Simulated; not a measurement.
SiS₂:
```
CELL_PARAMETERS angstrom
     -2.82619     2.82619     4.35824
      2.82619    -2.82619     4.35824
      2.82619     2.82619    -4.35824
ATOMIC_POSITIONS crystal
  Si 0.75000 0.25000 0.50000
  Si 0.00000 0.00000 0.00000
  S  0.08862 0.12500 0.46362
  S  0.87500 0.33862 0.96362
  S  0.66138 0.62500 0.53638
  S  0.37500 0.91138 0.03638
```

Relaxed with the unnamed program at the PBE level (PAW). Indices refer to the conventional cell of I-42d, a = 5.652 Å, b = 5.652 Å, c = 8.716 Å, α = 90.00°, β = 90.00°, γ = 90.00°.

Question: Simulate the powder diffraction pattern (Cu Kα, λ = 1.54184 Å; lines above 1 %) up to 2θ = 90°.

Answer: Simulated powder pattern, Cu Kα, λ = 1.54184 Å (kinematic, ideal powder, no thermal factors, no anomalous dispersion; the 30 strongest lines at most, above 1 %, up to 2θ = 90°):

```json
[
 {"2θ (°)": "18.71", "d (Å)": "4.743", "I/Imax (%)": "58", "hkl": "(101)"},
 {"2θ (°)": "30.34", "d (Å)": "2.946", "I/Imax (%)": "100", "hkl": "(112)"},
 {"2θ (°)": "31.66", "d (Å)": "2.826", "I/Imax (%)": "10", "hkl": "(200)"},
 {"2θ (°)": "34.72", "d (Å)": "2.584", "I/Imax (%)": "2.2", "hkl": "(103)"},
 {"2θ (°)": "37.03", "d (Å)": "2.428", "I/Imax (%)": "8.3", "hkl": "(211)"},
 {"2θ (°)": "41.44", "d (Å)": "2.179", "I/Imax (%)": "2.6", "hkl": "(004)"},
 {"2θ (°)": "45.38", "d (Å)": "1.998", "I/Imax (%)": "23", "hkl": "(220)"},
 {"2θ (°)": "47.69", "d (Å)": "1.907", "I/Imax (%)": "10.0", "hkl": "(213)"},
 {"2θ (°)": "53.07", "d (Å)": "1.726", "I/Imax (%)": "30", "hkl": "(204)"},
 {"2θ (°)": "55.57", "d (Å)": "1.654", "I/Imax (%)": "25", "hkl": "(312)"},
 {"2θ (°)": "58.37", "d (Å)": "1.581", "I/Imax (%)": "4.5", "hkl": "(303)"},
 {"2θ (°)": "59.95", "d (Å)": "1.543", "I/Imax (%)": "9.4", "hkl": "(321)"},
 {"2θ (°)": "63.12", "d (Å)": "1.473", "I/Imax (%)": "1.7", "hkl": "(224)"},
 {"2θ (°)": "64.98", "d (Å)": "1.435", "I/Imax (%)": "3.8", "hkl": "(215)"},
 {"2θ (°)": "66.13", "d (Å)": "1.413", "I/Imax (%)": "6.0", "hkl": "(400)"},
 {"2θ (°)": "68.75", "d (Å)": "1.365", "I/Imax (%)": "7.8", "hkl": "(116)"},
 {"2θ (°)": "69.40", "d (Å)": "1.354", "I/Imax (%)": "4.6", "hkl": "(411)"},
 {"2θ (°)": "74.09", "d (Å)": "1.280", "I/Imax (%)": "2.2", "hkl": "(305)"},
 {"2θ (°)": "74.47", "d (Å)": "1.274", "I/Imax (%)": "4.4", "hkl": "(332)"},
 {"2θ (°)": "76.89", "d (Å)": "1.240", "I/Imax (%)": "2.0", "hkl": "(413)"},
 {"2θ (°)": "86.29", "d (Å)": "1.127", "I/Imax (%)": "7.4", "hkl": "(316)"},
 {"2θ (°)": "86.89", "d (Å)": "1.121", "I/Imax (%)": "3.5", "hkl": "(501)+(431)"},
 {"2θ (°)": "89.68", "d (Å)": "1.093", "I/Imax (%)": "10", "hkl": "(424)"}
]
```

The workflow started from a Materials Project entry (that database holds measured and hypothetical structures alike); the Crystallography Open Database files this formula in space group No. 122, but the cells were not matched. Its standing as an ambient phase is unchecked. Symmetry was held in the PBE relaxation; its stability against distortions is not shown here.

Potentials: the later of the program's two PAW sets.
